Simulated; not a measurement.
The relaxed structure here is a generated cell of Hf2Si: the first start was made by placing the elements on the sites of a structure type, and the end was not matched to a known phase here, so it may be hypothetical.

The end point of a relaxation of Hf$_{2}$Si. Space group Pbcm (No. 57). All values below come from r2SCAN (plane waves to 500 eV, PAW, scalar-relativistic).

```xyz
12
Lattice="5.3647 0.0000 0.0000 0.0000 7.3908 0.0000 0.0000 0.0000 5.7953" Properties=species:S:1:pos:R:3 pbc="T T T"
Si     1.6712     0.4195     4.3465
Si     3.6935     4.1149     4.3465
Si     3.6935     6.9713     1.4488
Si     1.6712     3.2759     1.4488
Hf     0.7832     2.9886     4.3465
Hf     4.5815     6.6840     4.3465
Hf     4.5815     4.4022     1.4488
Hf     0.7832     0.7068     1.4488
Hf     1.9251     5.5431     0.0000
Hf     3.4396     1.8477     2.8977
Hf     3.4396     1.8477     0.0000
Hf     1.9251     5.5431     2.8977
```

```json
{
 "volume_per_atom": "19.15 Å³",
 "band_gap": "zero (metallic)",
 "Density of states at the Fermi level": "about 0.71 states/eV/atom (0.05 eV Fermi–Dirac broadening, 7×5×7 k-mesh)",
 "shortest_distances": "Hf–Si 2.70 Å; Hf–Hf 2.90 Å",
 "k-mesh": "7×5×7"
}
```

Band energies at high-symmetry points (eV from the Fermi level; labels of this space group; no spin-orbit coupling), from −5 eV up to 3.6 eV:

| point | energies |
|---|---|
| Γ | -4.69 -4.36 -3.60 -3.57 -3.08 -2.75 -2.74 -2.63 -2.59 -1.87 -1.81 -1.51 -1.23 -1.19 -1.14 -0.97 -0.95 -0.87 -0.68 -0.47 0.06 0.88 1.02 1.60 1.70 2.74 2.95 3.06 3.24 3.26 3.30 3.34 |
| X | -4.79 -4.64 -4.26 -4.18 -3.77 -3.59 -2.64 -2.18 -2.18 -2.15 -2.14 -1.71 -1.25 -0.98 -0.75 -0.55 -0.36 -0.34 0.15 0.40 0.49 0.63 1.00 1.25 1.41 1.58 1.67 2.21 2.46 2.89 3.38 3.42 3.50 |
| S | -4.11 -4.11 -3.43 -3.43 -2.98 -2.98 -2.53 -2.53 -2.13 -2.13 -2.07 -2.07 -0.64 -0.64 -0.38 -0.38 -0.17 -0.17 -0.15 -0.15 1.49 1.49 1.80 1.80 2.32 2.32 2.66 2.66 2.68 2.68 3.31 3.31 3.50 3.50 |
| Y | -4.15 -4.15 -4.11 -4.11 -4.03 -4.03 -3.01 -3.01 -2.48 -2.48 -2.12 -2.12 -1.48 -1.48 -1.18 -1.18 -0.75 -0.75 -0.41 -0.41 -0.14 -0.14 1.14 1.14 1.72 1.72 2.61 2.61 2.94 2.94 3.26 3.26 |
| Z | -4.97 -4.97 -3.48 -3.48 -3.35 -3.35 -3.25 -3.25 -2.61 -2.61 -2.47 -2.47 -1.27 -1.27 -1.09 -1.09 -0.49 -0.49 -0.32 -0.32 0.68 0.68 0.74 0.74 1.40 1.40 1.99 1.99 2.59 2.59 2.96 2.96 3.18 3.18 3.39 3.39 |
| U | -4.75 -4.75 -3.78 -3.78 -3.04 -3.04 -2.29 -2.29 -2.08 -2.08 -1.26 -1.26 -1.24 -1.24 -0.28 -0.28 -0.06 -0.06 0.16 0.16 0.78 0.78 1.41 1.41 2.29 2.29 2.35 2.35 3.10 3.10 3.31 3.31 |
| R | -2.76 -2.76 -2.76 -2.76 -2.08 -2.08 -2.08 -2.08 -1.54 -1.54 -1.54 -1.54 0.23 0.23 0.23 0.23 0.38 0.38 0.38 0.38 1.54 1.54 1.54 1.54 2.48 2.48 2.48 2.48 3.41 3.41 3.41 3.41 |
| T | -4.58 -4.58 -4.58 -4.58 -3.06 -3.06 -3.06 -3.06 -2.22 -2.22 -2.22 -2.22 -1.10 -1.10 -1.10 -1.10 -0.24 -0.24 -0.24 -0.24 0.46 0.46 0.46 0.46 1.80 1.80 1.80 1.80 2.61 2.61 2.61 2.61 3.28 3.28 3.28 3.28 |

No spin polarisation in the result.

The run could not lose the symmetry of its start, so the end can be a saddle point.
